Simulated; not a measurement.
V₂OTe₂:
```xyz
5
Lattice="3.9280 0.0000 0.0000 0.0000 3.9280 0.0000 0.0000 0.0000 34.0000" Properties=species:S:1:pos:R:3 pbc="T T F"
O      0.0000     0.0000    17.0000
V      1.9640     0.0000    17.0000
V      0.0000     1.9640    17.0000
Te     1.9640     1.9640    18.9774
Te     1.9640     1.9640    15.0226
```
The run is spin-polarised; directions of the spins, atom by atom: 0 ↑ ↓ 0 0.
Free-standing layer in the xy plane with vacuum along z and no interaction between images.

Relaxed with PBE.

Q: All from PBE in a plane-wave PAW code, unless another level is named. Give the electronic character.

A: metallic.

Q: Next, the work function?

A: 4.68 eV.

Space group P4/mmm (V2Se2O-type). The layer was typed in or built on a layer type; whether it exists free-standing was not checked. The PBE relaxation kept the symmetry of its start, as lowered by the spin order; its stability against distortions is not shown here. Spin order of the final state: antiferromagnetic, chosen from 3 collinear starts compared on coarse meshes (ties went to the first, and starts can fall back to one state), not a proven ground state. No Hubbard U is applied. The compound may be a true metal, but semilocal functionals without U, or a wrong spin order, can also close a gap. Scalar-relativistic: spin–orbit coupling is off unless named, which matters more the heavier the elements.

Potentials: the later of the program's two PAW sets.
